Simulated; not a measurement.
Au2Pt as a free-standing sheet: computed properties

Au₂Pt:
```xyz
3
Lattice="4.5999 0.0000 0.0000 -2.2999 3.9836 0.0000 0.0000 0.0000 26.0000" Properties=species:S:1:pos:R:3 pbc="T T F"
Au     0.0000     2.6557    13.0000
Au     2.2999     1.3279    13.0000
Pt     0.0000     0.0000    13.0000
```
Free-standing layer in the xy plane with vacuum along z and no interaction between images.

Method: plane-wave PAW r²SCAN+D4. Lattice and atoms are relaxed at this level; other levels are named.

**Structure**

```json
{
  "In-plane lattice": "a = 4.600 Å",
  "distance_between_the_outermost_nuclei": "0.00 Å"
}
```

**Electronic structure**

```json
{
  "electronic_character": "metallic",
  "work_function": "6.12 eV"
}
```

Space group P6/mmm. The layer was typed in or built on a layer type; whether it exists free-standing was not checked. It is flat by the symmetry kept. The cell was relaxed with r²SCAN+D4 under the symmetry of its start; whether a distortion lowers the energy is not shown. No spin polarisation was allowed. The pairwise dispersion correction was not fitted to metals. Scalar-relativistic: spin–orbit coupling is off unless named, which matters more the heavier the elements.

Potentials: the later of the program's two PAW sets.
